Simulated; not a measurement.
MgTe (P6_3mc), relaxed with PBE (plane waves, PAW): a = b = 4.606 Å, c = 15.012 Å, α = β = 90.00°, γ = 120.00°.

| Quantity | Result |
|---|---|
| gap (eV) | 2.35 |
| ΔH_f (eV/atom) | -0.88 |
| B₀ by P(V) fit (GPa) | 33.9 |
| K_Hill (GPa) | 33.9 |
| G_Hill (GPa) | 12.3 |
| highest Γ mode, no LO–TO term (cm⁻¹) | 269 |
| electron conductivity mass (mₑ) | 0.17 |
| Θ_D (K) | 188 |

**Question.** The same phase is relaxed and computed with LDA in the same code. What are the cell and these values now?

**Answer.** a = b = 4.5064 Å, c = 14.6891 Å, α = β = 90.00°, γ = 120.00°.

- gap (eV) = 2.40
- ΔH_f (eV/atom) = -0.84
- B₀ by P(V) fit (GPa) = 38.7
- K_Hill (GPa) = 38.7
- G_Hill (GPa) = 12.0
- highest Γ mode, no LO–TO term (cm⁻¹) = 282
- electron conductivity mass (mₑ) = 0.16
- Θ_D (K) = 185

Built on a structure type that need not be the filed one of that space group: MgTe, P6_3mc (Mg on 2a, Mg on 2b, Te on 2a, Te on 2b). Standing as an ambient phase not checked: MgTe, P6_3mc (Mg on 2a, Mg on 2b, Te on 2a, Te on 2b). All cells were relaxed under the symmetry of their starts (and spin orders); stability against distortions was not tested throughout. Spin–orbit coupling is left out wherever it is not named.

Potentials: the later of the program's two PAW sets.

The program is a plane-wave DFT code.

Formation energies count from the lowest solids of the elements computed at the same level, not from gases.
